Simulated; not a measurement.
Simulated. Plane-wave DFT: an element X is put into a periodic supercell of the crystal below and the atoms relax. X is one of the candidates, and is told by the neutral defect's formation energy over the elements (uncorrected), its moments where the run had spin, and its relaxed neighbours, eight at most.

```
cell
1.0
     4.4326    0.0000    0.0000
     0.0000    4.4326    0.0000
     0.0000    0.0000   10.9638
La Ag Sb
2 2 4
Direct
  0.5000 0.0000 0.2400
  0.0000 0.5000 0.7600
  0.0000 0.0000 0.5000
  0.5000 0.5000 0.5000
  0.0000 0.0000 0.0000
  0.5000 0.5000 0.0000
  0.5000 0.0000 0.6705
  0.0000 0.5000 0.3295
```

host atoms in supercell: 32
functional: PBE
wave cutoff: 420 eV
k mesh: 3, 3, 2
k shift: 0, 0, 0.5 mesh steps
gaussian smearing: 0.05 eV
start displacement: 0.05 angstrom
electrons started on: no chosen atoms
candidate elements: C, Al, Ca, Sc, Pb, Bi
found formation energy: 4.262 eV

```tsv
supercell vector	supercell times a (host cell vectors)	supercell times b (host cell vectors)	supercell times c (host cell vectors)
A	2	0	0
B	0	-2	0
C	0	0	-1
```

```json
{"change element": "X", "change kind": "interstitial", "change place a (host cell vectors)": "0", "change place b (host cell vectors)": "-1.5", "change place c (host cell vectors)": "-0.4546"}
```

| found neighbour element | found neighbour distance (angstrom) |
| --- | --- |
| Sb | 2.18 |
| Ag | 2.318 |
| Ag | 2.318 |
| Ag | 2.318 |
| Ag | 2.318 |
| La | 2.576 |

Q: Which element is X?

A: C.

Caveats: one random start near the defect, so other minima are possible; the supercell is small.

Wall times: PBE single point (32 atoms), 10 s; PBE cell relaxation (2 runs, 8 atoms), 17 to 27 s each; PBE relaxation (33 atoms), 8.3 min. They ran on 8 threads of Arm Neoverse V1. Launch command: `dft run input.yaml --threads 8 --pin off --max-ram 14336MiB --backend cpu --events-out ev --progress --plain --runs-dir out`. The times give a sense of scale, and aren't a controlled comparison. The machines were shared, and the program was a development build.
